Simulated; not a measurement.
With r²SCAN+D4 (plane waves, PAW), PbS in the orthorhombic phase (Pnma; Pb on 4c, S on 4c) relaxes to a = 12.042 Å, b = 4.209 Å, c = 4.345 Å. Its formation energy from the elements is -0.67 eV/atom, with no fitted shifts.

The Kohn–Sham gap is 1.44 eV (smallest direct gap 1.45 eV). HSE06 on the same cell gives 1.70 eV. Gap from r²SCAN+D4 with spin–orbit coupling: 1.03 eV. Electrons at the band edge weigh 0.19, 0.20, 0.75 mₑ (principal values). The hole mass is 0.28, 0.35, 1.0 mₑ (principal values).

Without the LO–TO term the highest mode at Γ lies at 254 cm⁻¹. Bader charges are Pb +1.03, S -1.03 e.

The workflow started from a Materials Project entry (that database holds measured and hypothetical structures alike); the Crystallography Open Database copy checked does not list it. It is not the phase usual at ambient conditions (space group No. 225). The cell was relaxed with r²SCAN+D4 under the symmetry of its start; its stability against distortions is not shown here. The references are the lowest solids computed at this level, not always the standard phases. Spin–orbit coupling is left out wherever it is not named.

Potentials: the earlier of the program's two PAW sets. The files were generated under PBE; for other functionals the program regenerates the frozen cores, and for LDA and PBEsol the local potential too.
